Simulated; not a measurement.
Mg (bcc (W type), Im-3m) at seven volumes, the unnamed program at the LDA level (PAW), scaled uniformly. One row is withheld.

```
V (Å³/atom)  P (GPa)
-----------  -------
19.651          4.39
20.299          2.70
20.947          1.25
21.595          0.00
22.243             ?
22.891         -1.98
23.538         -2.76
```

Question: Fit the shown pressures and predict the withheld one.

Answer: Third-order Birch–Murnaghan: P = (3/2)B₀(x^(7/2) − x^(5/2))[1 + (3/4)(B′ − 4)(x − 1)] with x = (V₀/V)^(2/3). Least squares on the six rows gives V₀ = 21.597 Å³/atom, B₀ = 38.30 GPa, B′ = 4.11. At V = 22.243, x = 0.9805 and P = -1.06 GPa. The run itself gave -1.07 GPa.

The workflow started from a Materials Project entry (that database holds measured and hypothetical structures alike); the Crystallography Open Database copy checked does not list it. It is not the phase usual at ambient conditions (space group No. 194). The LDA relaxation kept the symmetry of its start. The computed elastic tensor makes the phase mechanically unstable, but only just: its lowest eigenvalue is -1.6 GPa, from a single k-mesh and smearing, and a metal's shear constants are sensitive to both, so the sign is not settled.

Potentials: the earlier of the program's two PAW sets. The files were generated under PBE; for other functionals the program regenerates the frozen cores, and for LDA and PBEsol the local potential too.
